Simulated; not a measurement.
SnSe2:
```
CELL_PARAMETERS angstrom
      3.84059     0.00000     0.00000
     -1.92030     3.32605     0.00000
      0.00000     0.00000     6.00827
ATOMIC_POSITIONS crystal
  Sn 0.00000 0.00000 0.00000
  Se 0.33333 0.66667 0.26512
  Se 0.66667 0.33333 0.73488
```

Relaxed with PBE+D3(BJ).

Task: Give charges and volumes of the independent atoms from Bader basins, PBE+D3(BJ) (plane waves, PAW).

Result: 

```json
[
 {"atom": "Sn1", "Bader charge (e)": "+1.23", "Bader volume (Å³)": "17.5"},
 {"atom": "Se2", "Bader charge (e)": "-0.61", "Bader volume (Å³)": "29.6"}
]
```

Space group P-3m1 (CdI2 type). The cell was relaxed with PBE+D3(BJ) under the symmetry of its start; of distortions, only those at the zone centre were tested. Scalar-relativistic: spin–orbit coupling is off unless named, which matters more the heavier the elements.

Potentials: the later of the program's two PAW sets.
